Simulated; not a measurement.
The cell is COD entry 1540230, as deposited and not checked against the literature; nothing was relaxed. The listed cell was then made from it by scaling, straining or moving an atom.

An input for ZrZn: DFT, PBE, all-electron LAPW, scalar-relativistic.

```yaml
crystal:
  lattice:
    - [3.336, -0.06672, -0.06672]
    - [-0.06672, 3.336, -0.06672]
    - [-0.06672, -0.06672, 3.336]
  atoms:
    - { symbol: Zr, position: [0.5, 0.5, 0.5] }
    - { symbol: Zn, position: [0.0, 0.0, 0.0] }
kpoints:
  mp_grid: { grid: [11, 11, 11] }
scf:
  occupations: { method: fermi_dirac, width: 0.05 }
hamiltonian:
  xc: pbe
  pseudopotentials: { kind: all_electron, lapw: { basis_error: 0.00025 } }
output:
  forces: true
  stress: true
  eigenvalues: true
```

The results part of the log:

```
SCF 1 converged in 10 iterations: F = -146800.665127 eV  dr2 = 2.24e-9
SCF converged after 10 iterations
Free energy (F): -146800.665127 eV
Harris-Foulkes:  -146800.665127 eV  (|F-HF|=1.43e-9)
Internal energy: -146800.660042 eV  (E = F + TS)
E sigma→0 (E₀):  -146800.662584 eV
Entropy (-TS):   -0.005085 eV (-2.543 meV/atom)
Fermi energy:    15.485084 eV
--- Per-component energies (eV) ---
  E_band       = -4662.088152
  E_kinetic    = 150922.810777
  E_xc         = -5061.287803
  E_electrostatic = -292662.183015  (all electrons and nuclei)
  E_smearing   = -0.005085  (= −TS)
  E_closure    = 0.000000  (closes the sum)
  E_atoms      = -146791.726446  (free atoms, spherical and without spin; not in F)
  Σ components = -146800.665127   (vs F -146800.665127, Δ=0.00e0)
  Basis errors (estimates in eV, not in F): energy 7.4e-5 per atom: plane waves 6.2e-5 (3.2e-5 summed), levels above the bands 8.6e-51, relativity 1.6e-8, radial functions 1.2e-5, core shells 2.8e-11; eigenvalues (radial functions only) 4.9e-7; not estimated: angular momenta, meshes, grids; target (lapw.basis_error) 2.5e-4; muffin-tin radii Zn 1.410 Å, Zr 1.363 Å
--- Forces (eV/Å), atoms counted from 1 ---
  atom   1  Zr     0.00000000     0.00000000     0.00000000
  atom   2  Zn     0.00000000     0.00000000     0.00000000
  max |Σ_I F_I| component: 1.45e-30 eV/Å
--- Stress (GPa, compression-positive) ---
        0.679902       3.344076       3.344076
        3.344076       0.679902       3.344076
        3.344076       3.344076       0.679902
  P = ⅓ Tr σ = 0.6799 GPa (6.799 kbar)
--- Band table (eV; the first three rows and the last of 146) ---
  k-point 0: bands = ["-383.4276", "-296.3134", "-296.3057", "-296.3057", "-153.4704", "-153.4694", "-153.4694", "-153.4545", "-153.4545", "-110.5625", "-64.7348", "-64.6973", "-64.6973", "-33.4301", "-11.3401", "-11.2775", "-11.2775", "7.5967", "8.1937", "8.1937", "8.4615", "8.5678", "8.5678", "14.6007", "14.6007", "18.7849", "18.9362", "18.9362", "20.9474", "20.9474"]
  k-point 1: bands = ["-383.4276", "-296.3134", "-296.3057", "-296.3057", "-153.4704", "-153.4694", "-153.4694", "-153.4545", "-153.4545", "-110.5625", "-64.7348", "-64.6974", "-64.6973", "-33.4278", "-11.3530", "-11.2935", "-11.2750", "7.7371", "8.2047", "8.2198", "8.4634", "8.5629", "8.5680", "14.6159", "14.6185", "18.3327", "18.5032", "18.9010", "20.4717", "21.4771"]
  k-point 2: bands = ["-383.4276", "-296.3134", "-296.3057", "-296.3057", "-153.4704", "-153.4694", "-153.4694", "-153.4545", "-153.4545", "-110.5625", "-64.7348", "-64.6975", "-64.6973", "-33.4214", "-11.4199", "-11.3031", "-11.2681", "8.1260", "8.2343", "8.3090", "8.4688", "8.5498", "8.5696", "14.5303", "14.6673", "17.5311", "17.7666", "18.9038", "19.6601", "22.5158"]
  k-point 145: bands = ["-383.4276", "-296.3134", "-296.3057", "-296.3057", "-153.4704", "-153.4694", "-153.4694", "-153.4545", "-153.4545", "-110.5625", "-64.7354", "-64.6980", "-64.6980", "-33.3449", "-11.5843", "-11.5663", "-11.5657", "8.3725", "8.3832", "8.3918", "8.7358", "8.7379", "12.5235", "12.7960", "12.9824", "16.1885", "19.6651", "19.8519", "20.4974", "21.6235"]
```

Cost: the run behind this (2 atoms in its input) took 40 s of wall time on one thread (processor not recorded). The program was a development build.
